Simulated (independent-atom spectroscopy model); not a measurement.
Model calculation of the angle-resolved photoelectron peak ratio of a uniform film on a substrate, with effective attenuation lengths from TPP-2M inelastic mean free paths (nominal band gaps) corrected for elastic scattering by the single-scattering albedo, Dirac-Hartree-Slater cross sections, magic-angle geometry in the dipole approximation. Angles are from the surface normal. Film ZrN (6.48 g/cm³) on MgO (3.58 g/cm³), photon energy 1486.7 eV, peaks Zr 3p3/2 (film) and Mg 1s (substrate).

Attenuation lengths: 1.72 nm for the film peak in the film, 0.447 nm for the substrate peak in the film and 0.545 nm in the substrate.

Problem. The model is R = R∞·[1 − exp(−d/(L_f cos θ))]/exp(−d/(L_s cos θ)), with L_f and L_s the lengths of the film and substrate peaks in the film, and R∞ = 0.9805 the ratio of the two bulk signals. How thick is the film?

```csv
emission angle (°),film/substrate ratio
0,45.9
10,49.4
20,62.4
30,95.5
40,192
```

Solution. d = 1.9 nm. At normal emission 1 − exp(−d/L_f) = 0.670 and exp(−d/L_s) = 0.0143, which gives R ≈ 45.9.
